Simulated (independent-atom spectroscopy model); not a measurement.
## X-ray reflectivity of Al / Si

Model calculation of the specular X-ray reflectivity by Parratt recursion with Névot-Croce roughness and Henke factors; no beam divergence or background; θ is the grazing angle of incidence, not 2θ. Photon energy 8047.8 eV; layers from the top.

```tsv
layer	density (g/cm³)	thickness (nm)	roughness of its top (nm)
Al	2.45	16.9	0.15
Si	2.33	substrate	0.26
```

(θ (°), log₁₀ R): (0.100, -0.01), (0.150, -0.01), (0.200, -0.03), (0.250, -0.79), (0.300, -1.39), (0.350, -1.77), (0.400, -2.04), (0.450, -2.28), (0.500, -2.50), (0.550, -2.70), (0.600, -2.86), (0.650, -2.99), (0.700, -3.13), (0.750, -3.27), (0.800, -3.40), (0.850, -3.50), (0.900, -3.59), (0.950, -3.69), (1.000, -3.80), (1.050, -3.90), (1.100, -3.97), (1.150, -4.04), (1.200, -4.11), (1.250, -4.20), (1.300, -4.28), (1.350, -4.35), (1.400, -4.40), (1.450, -4.46), (1.500, -4.53), (1.550, -4.61), (1.600, -4.66), (1.650, -4.71), (1.700, -4.76), (1.750, -4.82), (1.800, -4.88), (1.850, -4.94), (1.900, -4.98), (1.950, -5.02), (2.000, -5.07), (2.050, -5.13), (2.100, -5.18), (2.150, -5.21), (2.200, -5.25), (2.250, -5.29), (2.300, -5.35), (2.350, -5.40), (2.400, -5.43), (2.450, -5.46), (2.500, -5.50), (2.550, -5.55), (2.600, -5.60), (2.650, -5.63), (2.700, -5.66), (2.750, -5.69), (2.800, -5.74), (2.850, -5.78), (2.900, -5.82), (2.950, -5.84), (3.000, -5.87), (3.050, -5.91)

The reflectivity stays below one half from 0.25° on. Away from its ends the grid shows no minima deeper than 0.02 in log₁₀ R, and log₁₀ R is -5.9 at 3.05°.
